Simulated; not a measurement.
A starting guess for GaSiGeN:

```yaml
crystal:
  lattice:
    - [1.78419, 1.03011, 5.83170]
    - [-1.78419, 1.03011, 5.83170]
    - [0.00000, -2.06021, 5.83170]
  atoms:
    - { symbol: Ga, position: [0.00000, 0.00000, 0.00000] }
    - { symbol: N, position: [0.12500, 0.12500, 0.12500] }
    - { symbol: Ge, position: [0.50000, 0.50000, 0.50000] }
    - { symbol: Si, position: [0.62503, 0.62503, 0.62503] }
```

**Question.** What pressure and largest force component does DFT-PBEsol with PAW potentials find here?

**Answer.** 7.8 GPa and 3.23 eV/Å.

**Question.** Cell and atoms are relaxed under the start's symmetry. What changes?

**Answer.** The volume grows by 2.6 % and the energy changes by -200 meV/atom; space group R3m. Structure at the end of this first relaxation, on a coarse k-mesh:
```yaml
crystal:
  lattice:
    - [1.76310, 1.01793, 6.12963]
    - [-1.76310, 1.01793, 6.12963]
    - [0.00000, -2.03586, 6.12963]
  atoms:
    - { symbol: Ga, position: [0.01779, 0.01779, 0.01779] }
    - { symbol: N, position: [0.12477, 0.12477, 0.12477] }
    - { symbol: Ge, position: [0.48817, 0.48817, 0.48817] }
    - { symbol: Si, position: [0.61930, 0.61930, 0.61930] }
```

The start of the workflow was typed in or built on a structure type; neither database checked (COD, Materials Project) lists it. Its standing as an ambient phase is unchecked. Symmetry was held in the PBEsol relaxation; its stability against distortions is not shown here. Its formation energy is positive at this level, so the cell may be metastable or incomplete.

Potentials: the earlier of the program's two PAW sets. The files were generated under PBE; for other functionals the program regenerates the frozen cores, and for LDA and PBEsol the local potential too.
